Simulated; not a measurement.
## CsCaH3: computed property card

CsCaH$_{3}$:
```
CsCaH3
1.0
    4.54054     0.00000     0.00000
    0.00000     4.54054     0.00000
    0.00000     0.00000     4.54054
Cs Ca H
1 1 3
Cartesian
  0.00000   0.00000   0.00000
  2.27027   2.27027   2.27027
  2.27027   0.00000   2.27027
  0.00000   2.27027   2.27027
  2.27027   2.27027   0.00000
```

Space group Pm-3m (No. 221), cubic perovskite; conventional cell a = b = c = 4.541 Å, α = β = γ = 90.00°.

Method: PBEsol in a plane-wave PAW code. The cell and atoms are relaxed at this level. Other levels are named where they apply.

Cell and energy:

* **Volume per atom**: 18.72 Å³
* **Density**: 3.12 g/cm³
* **Formation energy from the elements (no fitted shifts)**: -0.43 eV/atom

Electronic structure:

* **Band gap**: 2.88 eV (direct)
* **Valence-band maximum**: at M
* **Conduction-band minimum**: at M (3 equivalent valleys)
* **Electron effective mass**: 0.43, 0.43, 0.45 mₑ (principal values)
* **Electron effective mass with spin–orbit coupling**: 0.43, 0.43, 0.45 mₑ (principal values)
* **HSE06 gap on the PBEsol cell**: 4.26 eV
* **Gap with spin–orbit coupling**: 2.83 eV

Mechanics:

- Bulk modulus (Birch–Murnaghan fit): 25.2 GPa
- Pressure derivative B′: 3.7
- Elastic constants (relaxed ions, GPa): C11 = 54.3, C12 = 10.7, C44 = 20.0
- Mechanical stability: stable (all eigenvalues of C positive)
- Hill bulk and shear moduli: 25.2 and 20.7 GPa
- Young's modulus: 48.7 GPa
- Poisson's ratio: 0.18
- Debye temperature from the elastic constants: 318 K

Dielectric response:

- Electronic dielectric constant ε∞ (DFPT): 3.66
- Born charges (a third of the trace): Cs +1.11, Ca +1.92, H -1.01 e

The first step of the workflow began from a Materials Project structure, measured or hypothetical; the Crystallography Open Database copy checked does not list it. Its standing as an ambient phase is unchecked. Symmetry was held in the PBEsol relaxation; its stability against distortions is not shown here. The references are the lowest solids computed at this level, not always the standard phases (solids in place of the gases). Scalar-relativistic: spin–orbit coupling is off unless named, which matters more the heavier the elements.

Potentials: the later of the program's two PAW sets.
